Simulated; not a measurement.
## Stress against strain in SrMg

```yaml
crystal:
  lattice:
    - [3.90000, 0.00000, 0.00000]
    - [0.00000, 3.90000, 0.00000]
    - [0.00000, 0.00000, 3.90000]
  atoms:
    - { symbol: Sr, position: [0.50000, 0.50000, 0.50000] }
    - { symbol: Mg, position: [0.00000, 0.00000, 0.00000] }
```

Atom numbers follow the list: Sr1, Mg2.

Conventional cell: a = 3.900 Å, b = 3.900 Å, c = 3.900 Å, α = 90.00°, β = 90.00°, γ = 90.00°. Sr (atom 1) is surrounded by 8 Mg at 3.38 Å. Mg (atom 2) is surrounded by 8 Sr at 3.38 Å.

The cell is COD entry 9008822, as deposited and not checked against the literature; nothing was relaxed.

Computed with DFT, LDA, all-electron LAPW, scalar-relativistic.

Settings: a Γ-centred 9×9×9 k mesh, Fermi–Dirac smearing of 0.05 eV, basis error target 0.5 meV/atom, no spin polarisation.

The strain is applied along the Cartesian axes of the cell as listed (the other components stay zero). Fractional coordinates are held (clamped ions).

σ is the change of stress from the unstrained cell, whose pressure is 3.43 GPa (positive in compression); in σ tension is positive, so slopes are stress–strain coefficients at that pressure. In a metal the k mesh adds noise.

Only quantities that a quadratic follows smoothly over the whole series are listed; rougher ones are left out.

```
εxx = εyy  σzz (GPa)  σxx (GPa)
  -0.0200      -1.31      -1.63
   0.0000       0.00       0.00
   0.0100       0.56       0.73
   0.0200       1.06       1.41
```

(1) Fit the series and read off the stiffness at zero strain.

(2) One run, at εxx = εyy = -0.0100, is withheld. Predict its row.

Answers

(1) Least-squares fits y = p0 + p1 x + p2 x² to the rows give σzz (GPa): p1 = 59.2, p2 = -310; σxx (GPa): p1 = 76, p2 = -270. So 2 C12 = 59 GPa and C11 + C12 = 76 GPa.

(2) The fits give -0.62, -0.79; the run gave -0.62, -0.78.

Timing: 5 timed runs behind this (inputs of 2 atoms) took 6.3 to 8.6 s of wall time each (median 8.3 s), on one thread of Intel Xeon Platinum 8488C (Sapphire Rapids). Launch command: `dft run input.yaml --threads 1 --pin off --max-ram 3072MiB --backend cpu --events-out ev --progress --plain --runs-dir out`. The hosts were shared, so the times are rough. The program was a development build.
